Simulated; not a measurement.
An input:

Input:
```yaml
crystal:
  lattice:
    - [5.7513483584, 0.0, 0.0]
    - [-2.8756741792, 4.9808137844, 0.0]
    - [0.0, 0.0, 5.6822680434]
  atoms:
    - { symbol: Mg, position: [0.0, 0.0, 0.2540767687] }
    - { symbol: Mg, position: [0.0, 0.0, 0.7459232313] }
    - { symbol: Mg, position: [0.3333333333, 0.6666666667, 0.5] }
    - { symbol: Mg, position: [0.6666666667, 0.3333333333, 0.5] }
    - { symbol: Mg, position: [0.0, 0.5, 0.0] }
    - { symbol: Mg, position: [0.5, 0.0, 0.0] }
    - { symbol: Mg, position: [0.5, 0.5, 0.0] }
kpoints:
  mp_grid: { grid: [8, 8, 7] }
  band_path:
    path:
      - [[0.0, 0.0, 0.0], [0.5, 0.0, 0.0], [0.3333333333, 0.3333333333, 0.0], [0.0, 0.0, 0.0], [0.0, 0.0, 0.5], [0.5, 0.0, 0.5], [0.3333333333, 0.3333333333, 0.5], [0.0, 0.0, 0.5]]  # Γ-M-K-Γ-A-L-H-A
      - [[0.5, 0.0, 0.5], [0.5, 0.0, 0.0]]  # L-M
      - [[0.3333333333, 0.3333333333, 0.5], [0.3333333333, 0.3333333333, 0.0]]  # H-K
    npoints: 12
basis: { xc_grid: 2 }
hamiltonian:
  xc: pbesol
  pseudopotentials: { paw: { folder: ./paw }, kind: paw }
scf:
  n_extra_bands: 14
  convergence: { dr2_threshold: 0.0000000001 }
  occupations: { method: gaussian, width: 0.1 }
checkpoint: { write: metal.run }
output:
  forces: true
  stress: true
  eigenvalues: true
  cutoff_correction: 700 eV
  dos:
    e_range: [-15.0, 12.0]
    de: 0.05
    nscf_kmesh: { grid: [13, 13, 11] }
    projected: { site_lists: { cell: [Mg] } }
```

Task: How many symmetry operations and irreducible k-points will the run report?

Result: 24 operations, 40 of 448 k-points.

Task: With a cutoff of 420 eV, how many plane waves at Γ?

Result: 3211.

It took very roughly 80 core-seconds on shared server cores.

Space group P6/mmm. The start of the workflow was typed in or built on a structure type; the Crystallography Open Database copy checked does not list it. It is not the phase usual at ambient conditions (space group No. 194). The cell was relaxed with PBEsol under the symmetry of its start; of distortions, only those at the zone centre were tested.

Potentials: the earlier of the program's two PAW sets. The files were generated under PBE; for other functionals the program regenerates the frozen cores, and for LDA and PBEsol the local potential too.

The program is a plane-wave DFT code.
